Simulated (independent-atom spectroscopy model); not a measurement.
## Electron backscattering and penetration of Cs₂BaCl₄

Material: Cs₂BaCl₄, density 3.591 g/cm³ (from a DFT-relaxed cell). Monte Carlo simulation with 6000 electron tracks, free-atom Dirac elastic cross sections and the Joy-Luo stopping power; no straggling, secondaries or channelling.

Beam tilt 0° from the normal.

| beam (keV) | backscatter coefficient | mean exit energy / beam energy | depth holding 99 % of tracks (nm) | median deposition depth (nm) | radius holding 90 % of exits (nm) |
| --- | --- | --- | --- | --- | --- |
| 3 | 0.34 | 0.71 | 140 | 43 | 67 |
| 10 | 0.36 | 0.73 | 860 | 260 | 460 |
| 15 | 0.36 | 0.73 | 1700 | 500 | 870 |

Run: 1.1 s of CPU time on 1 thread of Intel(R) Xeon(R) Processor @ 2.60GHz (shared host), peak memory 0.87 GiB.
